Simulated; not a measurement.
A starting guess for WC:

```xyz
2
Lattice="2.9215 0.0000 0.0000 0.0000 2.9215 0.0000 0.0000 0.0000 2.9215" Properties=species:S:1:pos:R:3 pbc="T T T"
W      0.0000     0.0000     0.0000
C      1.4607     1.4607     1.4607
```

### Question
What pressure does the unnamed program at the r²SCAN level (PAW) find here?

### Answer
-52.0 GPa.

### Question
Cell and atoms are relaxed under the start's symmetry. What changes?

### Answer
The volume shrinks by 19.6 % and the energy changes by -481 meV/atom; space group Pm-3m. Structure at the end of this first relaxation, on a coarse k-mesh:
```xyz
2
Lattice="2.7170 0.0000 0.0000 0.0000 2.7170 0.0000 0.0000 0.0000 2.7170" Properties=species:S:1:pos:R:3 pbc="T T T"
W      0.0000     0.0000     0.0000
C      1.3585     1.3585     1.3585
```

A made-up cell: these elements were put on the sites of a structure type; neither database checked (COD, Materials Project) lists it. It is not the phase usual at ambient conditions (space group No. 187). Symmetry was held in the r²SCAN relaxation; whether a distortion lowers the energy is not shown. No spin polarisation was allowed. Spin–orbit coupling is left out wherever it is not named.

Potentials: the earlier of the program's two PAW sets. The files were generated under PBE; for other functionals the program regenerates the frozen cores, and for LDA and PBEsol the local potential too.
